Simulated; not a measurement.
Relaxed-ion elastic tensor of MgSnO3 (cubic perovskite, Pm-3m) in GPa (Voigt order), LDA (plane waves, PAW); density 5.14 g/cm³, 12.33 Å³ per atom.

```csv
,1,2,3,4,5,6
1,344,95.9,95.9,0.0,0.0,0.0
2,95.9,344,95.9,0.0,0.0,0.0
3,95.9,95.9,344,0.0,0.0,0.0
4,0.0,0.0,0.0,55.2,0.0,0.0
5,0.0,0.0,0.0,0.0,55.2,0.0
6,0.0,0.0,0.0,0.0,0.0,55.2
```

Problem. Is the crystal mechanically stable?

Solution. Yes: the smallest eigenvalue of C is 55.2 GPa.

Problem. Work out the Voigt, Reuss and Hill averages.

Solution. K_V = 179, K_R = 179, K_H = 179; G_V = 82.8, G_R = 71.0, G_H = 76.9 GPa.

Problem. Give Young's modulus, Poisson's ratio, Pugh's ratio and the universal anisotropy index.

Solution. E = 9KG/(3K + G) = 202 GPa; ν = 0.31; K/G = 2.32 (ductile by the Pugh limit of 1.75); A_U = 5G_V/G_R + K_V/K_R − 6 = 0.83.

Problem. Estimate the sound speeds and the Debye temperature.

Solution. v_l = √((K + 4G/3)/ρ) = 7390 m/s, v_t = √(G/ρ) = 3870 m/s, mean 4320 m/s; Θ = (h/k)(3n/4πV)^(1/3) v_m = 557 K.

Problem. Give the Zener ratio and Young's modulus along [100], [110] and [111].

Solution. A = 2C44/(C11 − C12) = 0.44; 1/E = S11 − 2(S11 − S12 − S44/2)Γ with Γ = 0, 1/4, 1/3 gives 302, 172, 150 GPa.

Problem. Solve the Christoffel equation for the three sound speeds along [100], [110], [111].

Solution. Eigenvalues of C_ijkl n_j n_l equal ρv². In km/s, slowest first: [100] 3.28, 3.28, 8.18; [110] 3.28, 4.91, 7.31; [111] 4.43, 4.43, 7.00.

A made-up cell: these elements were put on the sites of a structure type; neither database checked (COD, Materials Project) lists it. Its standing as an ambient phase is unchecked. Symmetry was held in the LDA relaxation. At this level the phase is dynamically unstable (imaginary phonons). Spin–orbit coupling is left out wherever it is not named.

Potentials: the earlier of the program's two PAW sets. The files were generated under PBE; for other functionals the program regenerates the frozen cores, and for LDA and PBEsol the local potential too.
